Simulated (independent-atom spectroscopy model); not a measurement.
Neutron scattering length density of Lu₂Te₃

Material: Lu₂Te₃, density 7.323 g/cm³ (from a DFT-relaxed cell). Computed from tabulated neutron scattering lengths and cross sections; absorption goes as the wavelength, and magnetic scattering is left out. The compound holds a resonant absorber, so the scattering length and the 1/v rule are uncertain.

Input settings:

```yaml
task: "neutron"
elements: ["Lu", "Te"]
counts: [2, 3]
density: 7.323   # g/cm^3
wavelength: 1.798   # A
hydrogen: "none present"
```

Wavelength 1.798 Å.

| Quantity | Value |
| --- | --- |
| Scattering length density | 1.89 × 10⁻⁶ Å⁻² |
| Critical q | 0.00976 Å⁻¹ |
| Absorption coefficient | 0.976 cm⁻¹ |
| Incoherent coefficient | 0.0101 cm⁻¹ |
| N × coherent cross section (no crystal structure) | 0.155 cm⁻¹ |
| 1/e length, absorption and incoherent | 10.1 mm |
| X-ray scattering length density at Cu Kα (rₑNΣf₁, Henke) | 48.2 × 10⁻⁶ Å⁻² |
